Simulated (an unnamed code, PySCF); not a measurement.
A molecule has these computed properties:

| Item | Value |
|---|---|
| atomisation energy (CCSD(T)/CBS(def2-TZVPP,def2-QZVPP) + [CCSDT(Q) - CCSD(T)]/def2-TZVPP, the unnamed code; electronic, to ground-state atoms. No spin-orbit coupling) | 373.0 kcal/mol |
| mean static polarisability (PBE0/def2-TZVPD, PySCF; gas phase, geometry PBE0-D3(BJ)/def2-TZVP) | 49.5 bohr³ |
| dipole moment (PBE/def2-TZVPD, PySCF; gas phase, geometry PBE0-D3(BJ)/def2-TZVP) | 0.49 D |
| orbital gap (PBE/def2-TZVPD, PySCF; gas phase, geometry PBE0-D3(BJ)/def2-TZVP) | 3.94 eV |
| dipole moment (r2SCAN/def2-TZVPD, PySCF; gas phase, geometry PBE0-D3(BJ)/def2-TZVP) | 0.52 D |
| orbital gap (r2SCAN/def2-TZVPD, PySCF; gas phase, geometry PBE0-D3(BJ)/def2-TZVP) | 4.52 eV |
| highest occupied level (PBE0/def2-TZVPD, PySCF; gas phase, geometry PBE0-D3(BJ)/def2-TZVP) | -8.60 eV |
| orbital gap (PBE0/def2-TZVPD, PySCF; gas phase, geometry PBE0-D3(BJ)/def2-TZVP) | 6.27 eV |
| mean static polarisability (PBE/def2-TZVPD, PySCF; gas phase, geometry PBE0-D3(BJ)/def2-TZVP) | 51.9 bohr³ |

Task: To which candidate do these values belong?
(A) F2Mg (SMILES [F][Mg][F])
(B) Cl3Zr (SMILES [Cl][Zr]([Cl])[Cl], multiplicity 2)
(C) H3FZr (SMILES [F][ZrH3])
(D) OZr (SMILES [O]=[Zr])

Result: C, H3FZr (SMILES [F][ZrH3]). The others differ: F2Mg (SMILES [F][Mg][F]) has mean static polarisability 18.0 bohr³ (PBE0/def2-TZVPD, PySCF; gas phase, geometry ωB97X-D3(BJ)/def2-TZVP) and orbital gap 8.50 eV (PBE0/def2-TZVPD, PySCF; gas phase, geometry ωB97X-D3(BJ)/def2-TZVP); Cl3Zr (SMILES [Cl][Zr]([Cl])[Cl], multiplicity 2) has dipole moment 0.00 D (r2SCAN/def2-TZVPD, PySCF; gas phase, geometry r2SCAN-D4/def2-SVP) and dipole moment 0.00 D (PBE/def2-TZVPD, PySCF; gas phase, geometry r2SCAN-D4/def2-SVP); OZr (SMILES [O]=[Zr]) has orbital gap 2.14 eV (PBE0/def2-TZVPD, PySCF; gas phase, geometry B3LYP-D3(BJ)/def2-TZVPD) and mean static polarisability 104 bohr³ (PBE0/def2-TZVPD, PySCF; gas phase, geometry B3LYP-D3(BJ)/def2-TZVPD).

The unnamed code is a first-principles code.
